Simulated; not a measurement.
One starting cell of P (a generated cell, P built in the trigonal-Te structure type) was relaxed twice with the program (plane waves, PAW, scalar-relativistic): with r2SCAN at 500 eV and with PBE at 420 eV. The r2SCAN result:

```
P
1.0
    2.43650     0.00000     0.00000
    0.00000     2.43650     0.00000
    0.00000     0.00000     2.43650
P
1
Cartesian
  0.00000   0.00000   0.00000
```

```csv
quantity,r2SCAN,PBE
space group,Pm-3m,Pm-3m
volume (Å³/atom),14.46,14.69
a (Å),2.436,2.449
highest phonon at the sampled q (cm⁻¹),270,245
softest mode (cm⁻¹),250i,210i
"energy after following the soft phonon mode at (½, ½, ½) (I4/mmm), against the parent (eV/atom)",-0.03,-0.02
```

Both levels end in the same structure; PBE's volume is 1.6 % larger. Neither column is exact.

No spin polarisation in the result. The relaxed primitive cell holds an odd number of electrons. A magnetic state may lie lower.

The run could not lose the symmetry of its start.

The relaxed structure has the type that P is known to take under pressure; here it was relaxed at zero pressure, from a generated start.

The program is a first-principles code.
